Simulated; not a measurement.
Input and command of a plane-wave DFT calculation:

```yaml
crystal:
  lattice:
    - [2.9764078218, 0.0, 0.0]
    - [0.0, 4.2092763087, 0.0]
    - [0.0, 0.0, 26.413914463]
  atoms:
    - { symbol: Al, position: [0.0, 0.5, 0.3218000881] }
    - { symbol: Ru, position: [0.5, 0.0, 0.3218000881] }
    - { symbol: Al, position: [0.0, 0.0, 0.4014792343] }
    - { symbol: Ru, position: [0.5, 0.5, 0.4014792343] }
    - { symbol: Al, position: [0.0, 0.5, 0.4803617672] }
    - { symbol: Ru, position: [0.5, 0.0, 0.4802000987] }
    - { symbol: Al, position: [0.0, 0.0, 0.5599048022] }
    - { symbol: Ru, position: [0.5, 0.5, 0.5592055209] }
    - { symbol: C, position: [0.0, 0.0, 0.6348652933] }
    - { symbol: H, position: [0.0, 0.0, 0.6765100106] }
basis:
  ecutwfc: 420
kpoints:
  mp_grid: { grid: [10, 7, 1] }
hamiltonian:
  xc: pbesol
scf:
  occupations: { method: gaussian, width: 0.1 }
output:
  forces: true
  eigenvalues: true
  write_density: true
  write_potential: true
  elf: true
  volumetric_format: npy
relax:
  adjacent_minimum: "off"
  f_tol: 0.03
  max_steps: 70
  constraints: [{ sites: [0, 1, 2, 3] }]
efield:
  axis: 3
  dipole_correction: true
  ramp_width: 0.04
```

```bash
dft run input.yaml --threads 2 --pin off --max-ram 5120MiB --backend cpu --events-out ev --progress --plain --runs-dir out
```

Processor: Intel(R) Xeon(R) Platinum 8488C (Sapphire Rapids), 2 threads, on a host shared with other jobs.

Question: How long does it run, and how much memory does it take?

Answer: About 110 s on 2 threads of Intel(R) Xeon(R) Platinum 8488C (Sapphire Rapids), on a shared host, peak memory 0.75 GiB. It solves 51 bands at 24 k points (the mesh reduced by symmetry) with about 6403 plane waves, in 45 SCF iterations over 7 ionic steps.
